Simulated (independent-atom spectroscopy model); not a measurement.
**Angle-resolved photoemission from 0.32 nm W on GaN**

Model calculation of the angle-resolved photoelectron peak ratio of a uniform film on a substrate, with effective attenuation lengths from TPP-2M inelastic mean free paths (nominal band gaps) corrected for elastic scattering by the single-scattering albedo, Dirac-Hartree-Slater cross sections, magic-angle geometry in the dipole approximation. Angles are from the surface normal. Film W (18.89 g/cm³) on GaN (6.15 g/cm³), photon energy 9251.7 eV, peaks W 3p3/2 (film) and Ga 2s (substrate).

Attenuation lengths: 5.77 nm for the film peak in the film, 6.51 nm for the substrate peak in the film and 9.61 nm in the substrate.

The ratio is R = R∞·[1 − exp(−d/(L_f cos θ))]/exp(−d/(L_s cos θ)), with L_f and L_s the first two lengths and R∞ = 3.389 the ratio of the bulk signals, which holds the third.

```tsv
emission angle (°)	film/substrate ratio
0	0.192
10	0.195
20	0.205
30	0.222
40	0.252
45	0.274
50	0.302
55	0.340
```
